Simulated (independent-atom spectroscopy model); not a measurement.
## Ion backscattering of SmRh₃

Material: SmRh₃, density 10.89 g/cm³ (from a DFT-relaxed cell). Calculated for a thin film: kinematic factor at the mean atomic weight, Rutherford cross section in the laboratory frame with L'Ecuyer screening, area = atoms × cross section. Energy loss, isotope splitting and nuclear resonances are left out, resolution is ideal, and atoms about as light as the ion give no peak.

Conditions: 2 MeV ⁴He ions, scattering angle 165°.

```
energy (keV)  assignment  relative intensity  kinematic factor  cross section (b/sr)
        1716          Rh               100.0            0.8581                  2.69
        1801          Sm                63.1            0.9006                  5.09
```
